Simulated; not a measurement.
CaO:
```
CaO
1.0
    0.00000     2.58965     2.58965
    2.58965     0.00000     2.58965
    2.58965     2.58965     0.00000
Ca O
1 1
Direct
  0.00000   0.00000   0.00000
  0.25000   0.25000   0.25000
```

x, y and z are the axes in which the lattice vectors are written.

Problem. Give the proper piezoelectric stress tensor with relaxed ions from plane-wave PAW PBEsol.

Solution. In C/m², rows x, y, z, Voigt columns; mesh uncertainty up to 0.01.
```
0.00  0.00  0.00  0.44  0.00  0.00
0.00  0.00  0.00  0.00  0.44  0.00
0.00  0.00  0.00  0.00  0.00  0.44
```

The elastic tensor of the same run (GPa):

|  | 1 | 2 | 3 | 4 | 5 | 6 |
|---|---|---|---|---|---|---|
| 1 | 92.1 | 76.7 | 76.7 | 0.0 | 0.0 | 0.0 |
| 2 | 76.7 | 92.1 | 76.7 | 0.0 | 0.0 | 0.0 |
| 3 | 76.7 | 76.7 | 92.1 | 0.0 | 0.0 | 0.0 |
| 4 | 0.0 | 0.0 | 0.0 | 37.1 | 0.0 | 0.0 |
| 5 | 0.0 | 0.0 | 0.0 | 0.0 | 37.1 | 0.0 |
| 6 | 0.0 | 0.0 | 0.0 | 0.0 | 0.0 | 37.1 |

Problem. Convert to strain constants d = e·S.

Solution. In pC/N:
```
 0.0   0.0   0.0  11.8   0.0   0.0
 0.0   0.0   0.0   0.0  11.8   0.0
 0.0   0.0   0.0   0.0   0.0  11.8
```

Space group F-43m (zinc blende). The start of the workflow was typed in or built on a structure type; neither database checked (COD, Materials Project) lists it. It is not the phase usual at ambient conditions (space group No. 225). Symmetry was held in the PBEsol relaxation; phonons on a q-mesh show no instability.

Potentials: the earlier of the program's two PAW sets. The files were generated under PBE; for other functionals the program regenerates the frozen cores, and for LDA and PBEsol the local potential too.
